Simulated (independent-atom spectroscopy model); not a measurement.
**Ion backscattering of LiGaBr₄**

Material: LiGaBr₄, density 3.7 g/cm³ (from a DFT-relaxed cell). Calculated for a thin film: kinematic factor at the mean atomic weight, Rutherford cross section in the laboratory frame with L'Ecuyer screening, area = atoms × cross section. Energy loss, isotope splitting and nuclear resonances are left out, resolution is ideal, and atoms about as light as the ion give no peak.

Input settings:

```yaml
task: "rbs"
elements: ["Li", "Ga", "Br"]
counts: [1, 1, 4]
density: 3.7   # g/cm^3
ion: "He"
ion_energy: 2.0   # MeV
scattering_angle: 165   # deg
```

Conditions: 2 MeV ⁴He ions, scattering angle 165°.

| energy (keV) | assignment | relative intensity | kinematic factor | cross section (b/sr) |
| --- | --- | --- | --- | --- |
| 150 | Li | 0.085 | 0.0750 | 0.00550 |
| 1595 | Ga | 19.6 | 0.7977 | 1.27 |
| 1642 | Br | 100.0 | 0.8211 | 1.63 |

Problem. How do the shares of the listed intensity compare with the atomic fractions?

Solution. Br: 83.6 % of the intensity, 66.7 % of the atoms; Ga: 16.4 % of the intensity, 16.7 % of the atoms; Li: 0.1 % of the intensity, 16.7 % of the atoms. The Rutherford cross section grows roughly as Z².
